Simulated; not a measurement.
Phonons of a relaxed structure of Cr by density-functional perturbation theory (low response-accuracy setting, no LO–TO term) at Γ and zone-boundary points with q components 0 or ½ of the primitive reciprocal vectors. Calculation: r2SCAN (plane waves to 500 eV, PAW, scalar-relativistic). Γ-centred k-mesh 24×24×24, Fermi–Dirac smearing 0.05 eV. The values are rounded to 5 cm⁻¹; in metals and narrow-gap cells they move by 10 % and more with mesh and smearing.

```xyz
1
Lattice="-1.4155 1.4155 1.4155 1.4155 -1.4155 1.4155 1.4155 1.4155 -1.4155" Properties=species:S:1:pos:R:3 pbc="T T T"
Cr     0.0000     0.0000     0.0000
```

Space group Im-3m (No. 229), bcc (W type).

```
q            wavenumbers (cm⁻¹; i marks imaginary)
-----------  -------------------------------------
Γ                                           0 (×3)
N (½, 0, 0)                          190, 290, 355
H (½, ½, ½)                               230 (×3)
```

Question: What do these wavenumbers say about the structure?

Answer: No instability shows at these points (nothing beyond 15i cm⁻¹, the threshold used here). Other wavevectors were not sampled, so this does not prove stability.

No spin polarisation in the result. A magnetic state may lie lower.
